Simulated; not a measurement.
A distorted cell of hypothetical Be (diamond):

```xyz
4
Lattice="0.0000 4.8974 4.8974 2.4487 0.0000 2.4487 2.4487 2.4487 0.0000" Properties=species:S:1:pos:R:3 pbc="T T T"
Be     3.6095     3.7365     3.7365
Be     3.7365     6.0582     6.0582
Be     2.5122     2.3852     2.3852
Be     2.3852     4.9609     4.9609
```

Method: PBE (plane waves to 420 eV, PAW, scalar-relativistic). k mesh 8×16×16 (Γ-centred), Fermi-Dirac smearing 0.05 eV. Stress and pressure are positive under compression. With partly filled bands, energies and forces of such displacements shift with the k mesh and the smearing. Be was placed on the diamond prototype; in this space group it isn't among the measured cells at hand, so it is a hypothetical phase, unless it forms under other conditions; the measured ambient cells at hand have space group No. 194. Be was relaxed with its symmetry unable to fall.

### Question
What forces act on the atoms (eV/Å, Cartesian)?

### Answer
```
atom      Fx      Fy      Fz
----  ------  ------  ------
Be1   -0.211   0.211   0.211
Be2    0.304  -0.304  -0.304
Be3    0.211  -0.211  -0.211
Be4   -0.304   0.304   0.304
```

### Question
What is the stress tensor (GPa)?

### Answer
```
   -0.6      0.2      0.2
    0.2     -0.6     -0.2
    0.2     -0.2     -0.6
```
The pressure, a third of the trace, is -0.6 GPa.

(For displaced atoms, the force is minus the slope of the energy, and its curvature is a force constant, which sets phonon frequencies.)
